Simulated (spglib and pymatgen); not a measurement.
Ta₂N: one structure

Ta2N: trigonal, a = 5.2966 Å, b = 5.2966 Å, c = 4.9392 Å, α = 90.00°, β = 90.00°, γ = 120.00°.

**Question.** Give the spacings of the planes (-2 0 3) and (3 0 -1) and the angle between them.

**Answer.** d(-2 0 3) = 1.337 Å, d(3 0 -1) = 1.461 Å, angle between normals 142.9°; both lie in the zone [010].

**Question.** Give the spacings of the planes (3 -2 3) and (301) and the angle between them.

**Answer.** d(3 -2 3) = 1.194 Å, d(301) = 1.461 Å, angle between normals 44.6°; both lie in the zone [-1 3 3].

**Question.** Compute d for (230) and (-1 -1 3) and their interplanar angle.

**Answer.** d(230) = 1.052 Å, d(-1 -1 3) = 1.398 Å, angle between normals 121.6°; both lie in the zone [9 -6 1].

Coordinates from mp-1079438 of the Materials Project (computed, not measured). Worked out with spglib and pymatgen to 0.01 Å.
